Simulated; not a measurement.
Problem. Monolayer Ru (buckled honeycomb, P-3m1 in the vacuum cell, 2 atoms) is relaxed with plane-wave PAW PBE. What in-plane lattice and thickness result?

Solution. a = 3.527 Å; 1.07 Å between the outermost nuclei.

Electronic character: metallic. Work function: 4.22 eV. Magnetic order: ferromagnetic. Net moment: 0.25 μB per atom.

The layer was typed in or built on a layer type; whether it exists free-standing was not checked. The cell was relaxed with PBE under the symmetry of its start; its stability against distortions is not shown here. Spin order of the final state: ferromagnetic, not a proven ground state.

Potentials: the later of the program's two PAW sets.
